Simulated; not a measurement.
B in space group Pm-3m (No. 221; B on 6f) at seven volumes, r²SCAN (plane waves, PAW), atoms relaxed at each in a fixed cubic cell. One row is withheld.

```csv
V (Å³/atom),P (GPa)
10.803,14.45
11.159,8.98
11.515,4.18
11.872,-0.01
12.228,?
12.584,-6.88
12.940,-9.70
```

Problem. Fit the shown pressures and predict the withheld one.

Solution. P = (3/2)B₀(x^(7/2) − x^(5/2))[1 + (3/4)(B′ − 4)(x − 1)] with x = (V₀/V)^(2/3). Least squares on the six rows gives V₀ = 11.871 Å³/atom, B₀ = 131 GPa, B′ = 3.43. At V = 12.228, x = 0.9804 and P = -3.69 GPa. The run itself gave -3.68 GPa.

The start of the workflow was typed in or built on a structure type; neither database checked (COD, Materials Project) lists it. It is not the phase usual at ambient conditions (space group No. 166). The cell was relaxed with r²SCAN under the symmetry of its start; whether a distortion lowers the energy is not shown.

Potentials: the earlier of the program's two PAW sets.
